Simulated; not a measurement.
AgPt2:
```
AgPt2
1.0
    4.58679     0.00000     0.00000
   -2.29340     3.97228     0.00000
    0.00000     0.00000    26.00000
Ag Pt
1 2
Direct
  0.00000   0.00000   0.50000
  0.33333   0.66667   0.50000
  0.66667   0.33333   0.50000
```
Free-standing layer in the xy plane with vacuum along z and no interaction between images.

Relaxed with PBE. Special points in fractions of this cell's reciprocal vectors: Γ (0.000, 0.000, 0.000); M (0.500, 0.000, 0.000); K (0.333, 0.333, 0.000).

### Question
List the band energies nearest the Fermi level at these points for PBE (plane waves, PAW).

### Answer
In eV from the Fermi level; about four levels below and three above (degenerate sets whole), none deeper than 8.9 eV; … stands for higher levels left out; points with the same levels are listed once.

| k | below | above |
|---|---|---|
| Γ | -1.18 -0.14 -0.03 -0.03 | 1.86 5.96 … |
| M | -0.85 -0.70 -0.42 -0.11 | 0.46 0.74 2.98 |
| K | -0.67 -0.67 -0.46 -0.46 -0.12 | 0.04 0.44 … |

Space group P6/mmm. The layer was typed in or built on a layer type; whether it exists free-standing was not checked. It is flat by the symmetry kept. The PBE relaxation kept the symmetry of its start; whether a distortion lowers the energy is not shown. No spin polarisation was allowed. Spin–orbit coupling is left out wherever it is not named.

Potentials: the later of the program's two PAW sets.
